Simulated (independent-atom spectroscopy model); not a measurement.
**X-ray reflectivity of InP / AlAs / SrTiO₃ / ZrO₂ / Al₂O₃**

Model calculation of the specular X-ray reflectivity by Parratt recursion with Névot-Croce roughness and Henke factors; no beam divergence or background; θ is the grazing angle of incidence, not 2θ. Photon energy 6930.3 eV; layers from the top.

| layer | density (g/cm³) | thickness (nm) | roughness of its top (nm) |
| --- | --- | --- | --- |
| InP | 4.1 | 4.92 | 0.17 |
| AlAs | 3.66 | 13.6 | 0.25 |
| SrTiO₃ | 4.83 | 10.3 | 0.2 |
| ZrO₂ | 5.5 | 22.9 | 0.2 |
| Al₂O₃ | 3.95 | substrate | 0.79 |

(θ (°), log₁₀ R): (0.070, -0.02), (0.090, -0.03), (0.110, -0.03), (0.130, -0.04), (0.150, -0.04), (0.170, -0.05), (0.190, -0.06), (0.210, -0.07), (0.230, -0.08), (0.250, -0.10), (0.270, -0.12), (0.290, -0.15), (0.310, -0.22), (0.330, -0.42), (0.350, -1.35), (0.370, -0.55), (0.390, -0.75), (0.410, -1.33), (0.430, -1.15), (0.450, -1.48), (0.470, -1.66), (0.490, -1.58), (0.510, -1.95), (0.530, -2.77), (0.550, -2.04), (0.570, -1.84), (0.590, -1.91), (0.610, -1.92), (0.630, -1.81), (0.650, -1.84), (0.670, -2.08), (0.690, -2.53), (0.710, -2.67), (0.730, -2.54), (0.750, -2.64), (0.770, -2.88), (0.790, -2.78), (0.810, -2.58), (0.830, -2.60), (0.850, -2.79), (0.870, -2.89), (0.890, -2.72), (0.910, -2.61), (0.930, -2.69), (0.950, -2.93), (0.970, -3.19), (0.990, -3.29), (1.010, -3.42), (1.030, -3.82), (1.050, -3.89), (1.070, -3.35), (1.090, -3.10), (1.110, -3.08), (1.130, -3.20), (1.150, -3.33), (1.170, -3.36), (1.190, -3.39), (1.210, -3.57), (1.230, -3.90), (1.250, -3.99)

The reflectivity stays below one half from 0.33° on. Away from its ends the grid shows 9 minima deeper than 0.02 in log₁₀ R, and log₁₀ R is -4.0 at 1.25°.
